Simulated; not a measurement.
Re (dhcp (α-La type)), relaxed and computed with several functionals (plane waves, PAW).

```json
[
 {"functional": "r²SCAN", "a (Å)": "2.759", "c (Å)": "8.909", "V (Å³/atom)": "14.68"},
 {"functional": "r²SCAN+D4", "a (Å)": "2.754", "c (Å)": "8.894", "V (Å³/atom)": "14.61"},
 {"functional": "PBE+D3(BJ)", "a (Å)": "?", "c (Å)": "?", "V (Å³/atom)": "?"},
 {"functional": "PBEsol", "a (Å)": "2.751", "c (Å)": "8.875", "V (Å³/atom)": "14.54"},
 {"functional": "LDA", "a (Å)": "2.738", "c (Å)": "8.824", "V (Å³/atom)": "14.32"}
]
```

Question: Complete the blanks.

Answer: 
- PBE+D3(BJ), a (Å): 2.758
- PBE+D3(BJ), c (Å): 8.899
- PBE+D3(BJ), V (Å³/atom): 14.65

Not the usual ambient phase: Re, dhcp (α-La type). All cells were relaxed under the symmetry of their starts (and spin orders); stability against distortions was not tested throughout. Named crystals with no word on spin ran without spin polarisation. Spin–orbit coupling is left out wherever it is not named.

Potentials: the earlier of the program's two PAW sets. The files were generated under PBE; for other functionals the program regenerates the frozen cores, and for LDA and PBEsol the local potential too.

The program is a plane-wave DFT code.
